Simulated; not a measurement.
The relaxed structure here is a generated cell of AlCu: the first start was made by placing the elements on the sites of a structure type, and the end was not matched to a known phase here, so it may be hypothetical.

One starting cell of AlCu (a generated trial cell of AlCu in the AFLOW prototype AB_oP4_59_a_b (as in CuTe)) was relaxed twice with the program (plane waves, PAW, scalar-relativistic): with PBEsol at 420 eV and with PBE at 420 eV. The PBEsol result:

```
AlCu
1.0
    2.72037     0.00000     0.00000
    0.00000     4.41898     0.00000
    0.00000     0.00000     4.37659
Al Cu
2 2
Direct
  0.00000   0.00000   0.10540
  0.50000   0.50000   0.89460
  0.00000   0.50000   0.39857
  0.50000   0.00000   0.60143
```

| quantity | PBEsol | PBE |
|---|---|---|
| space group | Pmmn | Pmmn |
| volume (Å³/atom) | 13.15 | 13.65 |
| a (Å) | 2.720 | 2.752 |
| b (Å) | 4.419 | 4.480 |
| c (Å) | 4.377 | 4.430 |
| gap (eV, no spin-orbit coupling) | 0.00 | 0.00 |

Both levels end in the same structure; PBE's volume is 3.8 % larger. Neither column is exact.

No spin polarisation in the result.

The run could not lose the symmetry of its start; a randomly shaken copy of 8 atoms returns to this structure.

The program is a quantum-chemistry and plane-wave code.
